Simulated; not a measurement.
An input:

Input:
```yaml
crystal:
  lattice:
    - [-2.51, 2.51, 2.51]
    - [2.51, -2.51, 2.51]
    - [2.51, 2.51, -2.51]
  atoms:
    - { symbol: Ba, position: [0.0, 0.0, 0.0] }
kpoints:
  mp_grid: { grid: [12, 12, 12] }
basis: { xc_grid: 2 }
hamiltonian:
  xc: pbe
  pseudopotentials: { kind: paw }
scf:
  occupations: { method: gaussian, width: 0.1 }
relax:
  f_tol: 0.01
  max_steps: 60
  cell: { stress_tol: 0.004 }
output: { eigenvalues: true }
```

**Question.** How many symmetry operations and irreducible k-points will the run report?

**Answer.** 48 operations, 72 of 1728 k-points.

**Question.** With a cutoff of 420 eV, how many plane waves at Γ?

**Answer.** 1253.

It took roughly 7 core-seconds on shared server cores.

Space group Im-3m (bcc (W type)). Symmetry was held in the PBE relaxation. Scalar-relativistic: spin–orbit coupling is off unless named, which matters more the heavier the elements.

Potentials: the later of the program's two PAW sets.

The program is a plane-wave DFT code.
